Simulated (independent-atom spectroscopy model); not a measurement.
k-ratios are calculated against notional pure-element standards by Monte Carlo with 8000 tracks; absorption is included, secondary fluorescence is not, and H to Be give no line.

Q: At 25 keV and take-off angle 40° a compound of density 8.306 g/cm³ gives the k-ratios Ho Lα 0.351, Ni Kα 0.145, Ge Lα 0.333. It holds only these elements. What is its simplest formula?

A: The composition follows by iterating the matrix correction: HoNiGe₃, with mass fractions Ho 37.4 %, Ni 13.3 %, Ge 49.3 %. The matrix corrections, mass fraction over k-ratio, are Ho 1.06, Ni 0.92, Ge 1.48; the escaping fractions of the generated X-rays are Ho 0.93, Ni 0.95, Ge 0.32.

Run: 0.85 s of CPU time on 1 thread of Intel(R) Xeon(R) Processor @ 2.60GHz (shared host), peak memory 0.87 GiB. The time includes the standards where they had not yet been cached.
